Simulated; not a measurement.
In PBE (plane waves, PAW), YNi2P2 in the tetragonal phase (I4/mmm; Y on 2a, Ni on 4d, P on 4e) relaxes to a = 3.879 Å, c = 9.413 Å. Its formation energy from the elements is -1.04 eV/atom, with no fitted shifts.

Electronic character: metallic (no gap). Gap from PBE with spin–orbit coupling: none (metallic).

The bulk modulus is 144 GPa. The highest mode at Γ lies at 382 cm⁻¹. Bader charges are Y +1.66, Ni -0.07, P -0.76 e.

The first step of the workflow began from a Materials Project structure, measured or hypothetical; the Crystallography Open Database files this formula in space group No. 139, but the cells were not matched. Its standing as an ambient phase is unchecked. The cell was relaxed with PBE under the symmetry of its start; of distortions, only those at the zone centre were tested. The run is not spin-polarised. As this level gives no gap, phonon frequencies hold no LO–TO term and depend on the k-mesh and smearing (Fermi–Dirac, 0.1 eV here). The references are the lowest solids computed at this level, not always the standard phases. Spin–orbit coupling is left out wherever it is not named.

Potentials: the later of the program's two PAW sets.
